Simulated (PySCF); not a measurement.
Data sheet of SSn (SMILES [S]=[Sn])

| quantity | value | level | conditions |
|---|---|---|---|
| dipole moment | 4.34 D | HF/def2-TZVPD, PySCF | [1] |
| dipole moment | 3.77 D | M06-2X/def2-TZVPD, PySCF | [2] |
| dipole moment | 3.26 D | PBE/def2-TZVPD, PySCF | [1] |
| dipole moment | 3.44 D | PBE0/def2-TZVPD, PySCF | [2] |
| dipole moment | 3.93 D | ωB97X/def2-TZVPD, PySCF | [1] |
| highest occupied level | -9.47 eV | HF/def2-TZVPD, PySCF | [1] |
| highest occupied level | -8.23 eV | M06-2X/def2-TZVPD, PySCF | [2] |
| highest occupied level | -6.32 eV | PBE/def2-TZVPD, PySCF | [1] |
| highest occupied level | -7.37 eV | PBE0/def2-TZVPD, PySCF | [2] |
| highest occupied level | -9.45 eV | ωB97X/def2-TZVPD, PySCF | [1] |
| mean static polarisability | 64.8 bohr³ | HF/def2-TZVPD, PySCF | [1] |
| mean static polarisability | 65.1 bohr³ | M06-2X/def2-TZVPD, PySCF | [2] |
| mean static polarisability | 66.8 bohr³ | PBE/def2-TZVPD, PySCF | [1] |
| mean static polarisability | 64.5 bohr³ | PBE0/def2-TZVPD, PySCF | [2] |
| mean static polarisability | 64.5 bohr³ | ωB97X/def2-TZVPD, PySCF | [1] |
| orbital gap | 9.41 eV | HF/def2-TZVPD, PySCF | [1] |
| orbital gap | 6.57 eV | M06-2X/def2-TZVPD, PySCF | [2] |
| orbital gap | 3.09 eV | PBE/def2-TZVPD, PySCF | [1] |
| orbital gap | 4.84 eV | PBE0/def2-TZVPD, PySCF | [2] |
| orbital gap | 8.62 eV | ωB97X/def2-TZVPD, PySCF | [1] |

[1] gas phase, geometry PBE-D3(BJ)/def2-TZVP. [2] gas phase, geometry PBE0-D3(BJ)/def2-TZVP.

Read each number with its level of theory.
